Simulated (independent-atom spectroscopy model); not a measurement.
# Data sheet for FeAsS from an independent-atom model

Density 6.198 g/cm³ (from a cell in the Crystallography Open Database); formula mass 163 g/mol; mass fractions Fe 34.3 %, As 46.0 %, S 19.7 %.

**Photoelectron survey.** Simulated without chemical shifts from Dirac-Slater cross sections, dipole angular factors and TPP-2M paths; analyser transmission is flat. The TPP-2M gap parameter is set to 0, which shortens the paths if the solid is an insulator. Listed are full shells bound by more than 14 eV, with kinetic energy above 150 eV and area above 1 % of the strongest (a doublet is listed only if both partners pass the cuts on binding and kinetic energy, and then whole if its stronger partner passes 1 %); Auger lines and the 2s levels of N, O and F are left out, and shallow levels are bands in real solids.

Conditions: photon energy 1486.7 eV, 60° between source and analyser.

Peaks as binding energy (eV) (assignment, relative intensity): 41.7 (As 3d, 26.7), 52.7 (Fe 3p, 24.9), 91.3 (Fe 3s, 11.3), 141.2 (As 3p3/2, 38.8), 146.2 (As 3p1/2, 20.1), 162.5 (S 2p3/2, 15.3), 163.6 (S 2p1/2, 7.8), 204.7 (As 3s, 19.1), 230.9 (S 2s, 20.3), 706.8 (Fe 2p3/2, 100.0), 719.9 (Fe 2p1/2, 51.1), 844.6 (Fe 2s, 39.2).

**Electron-excited X-ray lines.** Simulated for a thin foil from relativistic binary-encounter-Bethe cross sections with tabulated yields, Coster-Kronig feeding and branching; no absorption or detector response. Only a fixed set of main lines is modelled (Kα, Kβ; from Sc Lℓ, Lη, Lα, Lβ1-4,6,15, Lγ1-3; from Gd Mα and Mβ, which are rough), and Siegbahn partners within 80 eV are merged at their weighted mean. Lines under 0.5 % are left out.

Conditions: 200 keV beam, spectrum up to 20 keV.

```
energy (keV)  assignment  relative intensity
       0.615       Fe Lℓ                 7.8
       0.628       Fe Lη                 2.1
       0.704    Fe Lα1,2                73.5
       0.718      Fe Lβ1                21.0
       0.792    Fe Lβ3,4                 4.2
       1.120       As Lℓ                 4.5
       1.155       As Lη                 1.7
       1.282    As Lα1,2                96.9
       1.317      As Lβ1                41.0
       1.384    As Lβ3,4                 5.7
       2.307     S Kα1,2                91.6
       2.464     S Kβ1,3                 5.7
       6.400    Fe Kα1,2               100.0
       7.058    Fe Kβ1,3                13.4
      10.532    As Kα1,2                79.4
      11.724    As Kβ1,3                11.6
```

**Photon attenuation.** Mixture-rule values, computed from tabulated elemental coefficients (Elam et al. 2002): photoabsorption, coherent and incoherent scattering.

```
hν (keV)  μ/ρ (cm²/g)  half-value layer (mm)  photo (%)  coherent (%)  incoherent (%)
       5        241.3                0.00463       98.9           1.1             0.0
   8.048        155.9                0.00718       98.9           1.1             0.0
      10        87.35                 0.0128       98.4           1.5             0.1
    10.2        82.79                 0.0135       98.3           1.6             0.1
      15        67.97                 0.0165       98.6           1.2             0.1
    35.6        6.295                  0.178       94.2           3.8             2.1
    90.4       0.5496                   2.03       67.4           8.9            23.6
     356       0.1010                   11.1        6.2           3.7            90.2
     511      0.08324                   13.4        2.8           2.2            95.0
   661.7      0.07315                   15.3        1.7           1.5            96.8
```

**X-ray fluorescence.** Calculated with the Sherman equation for a thick sample under monochromatic light: primary fluorescence only, ideal detector. Only a fixed set of main lines is modelled (Kα, Kβ; from Sc Lℓ, Lη, Lα, Lβ1-4,6,15, Lγ1-3; from Gd Mα and Mβ, which are rough), and Siegbahn partners within 80 eV are merged at their weighted mean. Lines under 1 keV or 0.3 % are left out.

Conditions: 40 keV photons, incidence 90°, take-off 30° from the surface.

| energy (keV) | assignment | relative intensity | depth (μm) |
| --- | --- | --- | --- |
| 6.400 | Fe Kα1,2 | 15.3 | 6.4 |
| 7.058 | Fe Kβ1,3 | 2.7 | 8.4 |
| 10.532 | As Kα1,2 | 100.0 | 10 |
| 11.724 | As Kβ1,3 | 19.4 | 14 |
| 11.864 | As Kβ2 | 0.74 | 14 |

The depth is the 1/e sampling depth of each line in this geometry.
